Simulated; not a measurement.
CoPtO2 (R-3m) was relaxed and computed twice (plane waves, PAW), once with PBE and once with PBEsol.

|  | run 1 | run 2 |
|---|---|---|
| cell | a = b = 2.8536 Å, c = 17.9012 Å, α = β = 90.00°, γ = 120.00° | a = b = 2.8091 Å, c = 17.7114 Å, α = β = 90.00°, γ = 120.00° |
| ΔH_f (eV/atom) | -0.82 | -0.88 |
| B₀ by P(V) fit (GPa) | 226 | 259 |

### Question
Which run used which functional?

### Answer
Run 1 is PBE, run 2 is PBEsol.

Began spin-polarised and lost the moments: CoPtO2, R-3m (Pt on 3a, Co on 3b, O on 6c) with PBE; CoPtO2, R-3m (Pt on 3a, Co on 3b, O on 6c) with PBEsol. All cells were relaxed under the symmetry of their starts (and spin orders); stability against distortions was not tested throughout. No Hubbard U is applied. Scalar-relativistic: spin–orbit coupling is off unless named, which matters more the heavier the elements.

Potentials: the later of the program's two PAW sets.

The program is a plane-wave DFT code.

Formation energies count from the lowest solids of the elements computed at the same level, not from gases.
